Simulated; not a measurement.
# Energy landscape near a K$_{3}$Li structure

Theory: DFT PBE, scalar-relativistic, plane waves, PAW.

Settings: cutoff 420 eV, Γ-centred mesh 6×6×6 on the computed 4-atom cell, Gaussian smearing of 0.10 eV; no spin polarisation.

Reference cell:

```xyz
4
Lattice="6.1852 0.0000 0.0000 0.0000 6.1852 0.0000 0.0000 0.0000 6.1852" Properties=species:S:1:pos:R:3 pbc="T T T"
K     0.0000    3.0926    3.0926
K     3.0926    0.0000    3.0926
K     3.0926    3.0926    0.0000
Li    0.0000    0.0000    0.0000
```

Each variant moves atoms of this cell by the vectors given, if any (Å), and then applies a symmetric strain (tensor components, Cartesian axes). The reference cell isn't relaxed at this level. Energies are per atom at zero smearing, counted from the lowest variant. Pressure is positive in compression.

1. strain (xx yy zz yz xz xy, %) 0.10 0.10 0.10 -2.00 -2.00 2.00; moves: K1 (-0.022, -0.041, -0.050); K2 (0.050, -0.022, 0.041); K3 (-0.041, 0.050, 0.022); Li4 (0.014, 0.014, -0.014)
2. strain (xx yy zz yz xz xy, %) 1.44 1.44 1.44 1.00 1.00 -1.00
3. strain (xx yy zz yz xz xy, %) 2.27 6.16 4.19 1.60 -1.45 -2.00; moves: K1 (-0.046, -0.098, 0.115); K2 (0.101, 0.082, -0.143); K3 (0.081, 0.041, 0.026); Li4 (-0.135, -0.026, 0.002)

```
variant  ΔE (meV/atom) P (GPa) largest force (eV/Å) space group
      1            1.6    -0.01                  0.04           R3
      2            0.0    -0.19                  0.00         R-3m
      3           17.4    -0.41                  0.12           P1
```

Timing: 3 timed runs behind this (PBE single point; inputs of 4 atoms) took 5.5 to 32 s of wall time each, on one thread (processor not recorded). The program was a development build.
